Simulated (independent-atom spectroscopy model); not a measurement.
## X-ray fluorescence of LaCoSi₃

Material: LaCoSi₃, density 5.604 g/cm³ (from a DFT-relaxed cell). Calculated with the Sherman equation for a thick sample under monochromatic light: primary fluorescence only, ideal detector. Only a fixed set of main lines is modelled (Kα, Kβ; from Sc Lℓ, Lη, Lα, Lβ1-4,6,15, Lγ1-3; from Gd Mα and Mβ, which are rough), and Siegbahn partners within 80 eV are merged at their weighted mean. Lines under 1 keV or 0.3 % are left out.

Conditions: 12 keV photons, incidence 90°, take-off 30° from the surface.

```csv
energy (keV),assignment,relative intensity,depth (μm)
1.740,"Si Kα1,2",0.53,0.38
4.121,La Lℓ,0.98,2.1
4.529,La Lη,0.49,2.6
4.649,"La Lα1,2",33.4,2.7
5.042,La Lβ1,22.7,3.3
5.062,La Lβ4,3.8,3.3
5.143,La Lβ3,6.1,3.4
5.212,La Lβ6,0.38,3.5
5.384,"La Lβ2,15",7.5,3.8
5.792,La Lγ1,2.8,2.5
6.069,"La Lγ2,3",1.5,2.2
6.925,"Co Kα1,2",100.0,2.6
7.649,"Co Kβ1,3",16.8,3.3
```

The depth is the 1/e sampling depth of each line in this geometry.
